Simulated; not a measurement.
A geometry of P away from equilibrium: the start of the relaxation of a relaxed P cell displaced along its unstable phonon at q = (½, 0, 0) of its primitive reciprocal cell (265i cm⁻¹), largest move 0.15 Å. Method: r2SCAN (plane waves to 500 eV, PAW, scalar-relativistic). Γ-centred k-mesh 7×14×14 on the run's cell (coarser than for final values), Fermi–Dirac smearing 0.05 eV.

```xyz
2
Lattice="0.0000 3.8853 3.8853 1.9426 0.0000 1.9426 1.9426 1.9426 0.0000" Properties=species:S:1:pos:R:3 pbc="T T T"
P      0.0866    -0.0866    -0.0866
P      1.8560     3.9719     2.0292
```

Question: Give the Cartesian forces on all atoms (eV/Å).

Answer: 
```
atom     Fx     Fy     Fz
----  -----  -----  -----
P1     0.63  -0.63  -0.63
P2    -0.63   0.63   0.63
```

Question: What is the pressure?

Answer: +4.1 GPa, compression positive.

Question: How much energy per atom can still be gained by relaxing?

Answer: 0.99 eV/atom; the path ends in R-3m (No. 166) (AFLOW prototype A_hR2_166_c (as in C)).

No spin polarisation in the result. No dispersion correction is included, so spacings between layers, chains or molecules are soft and tend to come out too large.

The run could not lose the symmetry of its start, so the end can be a saddle point.

The end of the path is a generated cell of P: the first start was made by placing the elements on the sites of a structure type, and the end was not matched to a known phase here, so it may be hypothetical. Known forms of P include space group No. 64.
